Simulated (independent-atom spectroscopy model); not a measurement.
Model calculation of the angle-resolved photoelectron peak ratio of a uniform film on a substrate, with effective attenuation lengths from TPP-2M inelastic mean free paths (nominal band gaps) corrected for elastic scattering by the single-scattering albedo, Dirac-Hartree-Slater cross sections, magic-angle geometry in the dipole approximation. Angles are from the surface normal. Film Au (17.88 g/cm³) on InP (4.81 g/cm³), photon energy 1486.7 eV, peaks Au 4d5/2 (film) and In 3d5/2 (substrate).

Attenuation lengths: 1.09 nm for the film peak in the film, 1.01 nm for the substrate peak in the film and 1.98 nm in the substrate.

Q: The model is R = R∞·[1 − exp(−d/(L_f cos θ))]/exp(−d/(L_s cos θ)), with L_f and L_s the lengths of the film and substrate peaks in the film, and R∞ = 1.361 the ratio of the two bulk signals. How thick is the film?

```csv
emission angle (°),film/substrate ratio
0,1.32
10,1.35
20,1.44
30,1.62
40,1.96
45,2.22
50,2.60
55,3.16
```

A: d = 0.71 nm. At normal emission 1 − exp(−d/L_f) = 0.479 and exp(−d/L_s) = 0.495, which gives R ≈ 1.32.
